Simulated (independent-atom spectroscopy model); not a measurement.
**X-ray reflectivity of CdTe / GaN / MgO**

Calculated: specular X-ray reflectivity by Parratt recursion with Névot-Croce roughness and Henke factors; no beam divergence or background; θ is the grazing angle of incidence, not 2θ. Photon energy 6930.3 eV; layers from the top.

```csv
layer,density (g/cm³),thickness (nm),roughness of its top (nm)
CdTe,5.23,4.2,0.58
GaN,6.13,13.7,0.73
MgO,3.58,substrate,0.75
```

| θ (°) | log₁₀ R |
| --- | --- |
| 0.1 | -0.03 |
| 0.15 | -0.05 |
| 0.2 | -0.07 |
| 0.25 | -0.09 |
| 0.3 | -0.12 |
| 0.35 | -0.21 |
| 0.4 | -0.45 |
| 0.45 | -1.25 |
| 0.5 | -2.35 |
| 0.55 | -1.78 |
| 0.6 | -2.00 |
| 0.65 | -2.77 |
| 0.7 | -3.01 |
| 0.75 | -2.48 |
| 0.8 | -2.44 |
| 0.85 | -2.68 |
| 0.9 | -3.13 |
| 0.95 | -3.21 |
| 1 | -2.96 |
| 1.05 | -2.90 |
| 1.1 | -3.04 |
| 1.15 | -3.36 |
| 1.2 | -3.69 |
| 1.25 | -3.64 |
| 1.3 | -3.53 |
| 1.35 | -3.57 |
| 1.4 | -3.80 |
| 1.45 | -4.21 |
| 1.5 | -4.48 |
| 1.55 | -4.33 |
| 1.6 | -4.26 |
| 1.65 | -4.39 |
| 1.7 | -4.73 |
| 1.75 | -5.12 |
| 1.8 | -4.99 |
| 1.85 | -4.80 |
| 1.9 | -4.80 |
| 1.95 | -4.99 |
| 2 | -5.26 |
| 2.05 | -5.33 |

The reflectivity stays below one half from 0.4° on. Away from its ends the grid shows 6 minima deeper than 0.02 in log₁₀ R, and log₁₀ R is -5.3 at 2.05°.
